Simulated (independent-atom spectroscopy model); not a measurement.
## Ion backscattering of SrYb₂S₄

Material: SrYb₂S₄, density 5.338 g/cm³ (from a DFT-relaxed cell). Calculated for a thin film: kinematic factor at the mean atomic weight, Rutherford cross section in the laboratory frame with L'Ecuyer screening, area = atoms × cross section. Energy loss, isotope splitting and nuclear resonances are left out, resolution is ideal, and atoms about as light as the ion give no peak.

Conditions: 0.2 MeV ¹H ions, scattering angle 150°.

| energy (keV) | assignment | relative intensity | kinematic factor | cross section (b/sr) |
| --- | --- | --- | --- | --- |
| 177.9 | S | 11.1 | 0.8893 | 9.41 |
| 191.6 | Sr | 15.4 | 0.9580 | 52.0 |
| 195.7 | Yb | 100.0 | 0.9785 | 169 |

Problem. How do the shares of the listed intensity compare with the atomic fractions?

Solution. Yb: 79.1 % of the intensity, 28.6 % of the atoms; Sr: 12.1 % of the intensity, 14.3 % of the atoms; S: 8.8 % of the intensity, 57.1 % of the atoms. The Rutherford cross section grows roughly as Z².
